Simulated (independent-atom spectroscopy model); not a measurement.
## X-ray reflectivity of Cr / ZnSe / InP / NiO / Si

Simulated: specular X-ray reflectivity by Parratt recursion with Névot-Croce roughness and Henke factors; no beam divergence or background; θ is the grazing angle of incidence, not 2θ. Photon energy 17479.3 eV; layers from the top.

```csv
layer,density (g/cm³),thickness (nm),roughness of its top (nm)
Cr,6.27,10.5,0.8
ZnSe,4.95,5.48,0.99
InP,4.13,1.89,0.13
NiO,6.1,28.3,0.63
Si,2.33,substrate,0.73
```

(θ (°), log₁₀ R): (0.060, -0.01), (0.070, -0.01), (0.080, -0.01), (0.090, -0.02), (0.100, -0.02), (0.110, -0.02), (0.120, -0.03), (0.130, -0.04), (0.140, -0.05), (0.150, -0.11), (0.160, -1.11), (0.170, -0.28), (0.180, -0.64), (0.190, -0.51), (0.200, -0.76), (0.210, -1.71), (0.220, -1.48), (0.230, -2.01), (0.240, -2.25), (0.250, -1.53), (0.260, -1.68), (0.270, -2.28), (0.280, -1.93), (0.290, -1.81), (0.300, -2.25), (0.310, -3.84), (0.320, -2.39), (0.330, -2.31), (0.340, -2.81), (0.350, -2.63), (0.360, -2.20), (0.370, -2.20), (0.380, -2.56), (0.390, -3.26), (0.400, -3.07), (0.410, -3.03), (0.420, -3.60), (0.430, -3.56), (0.440, -3.02), (0.450, -3.01), (0.460, -3.35), (0.470, -3.30), (0.480, -2.95), (0.490, -2.90), (0.500, -3.18), (0.510, -3.93), (0.520, -4.36), (0.530, -3.95), (0.540, -4.38), (0.550, -4.85), (0.560, -3.77), (0.570, -3.53), (0.580, -3.66), (0.590, -4.09), (0.600, -4.14), (0.610, -3.87), (0.620, -3.90), (0.630, -4.31), (0.640, -5.16), (0.650, -4.82)

The reflectivity stays below one half from 0.18° on. Away from its ends the grid shows 14 minima deeper than 0.02 in log₁₀ R, and log₁₀ R is -4.8 at 0.65°.
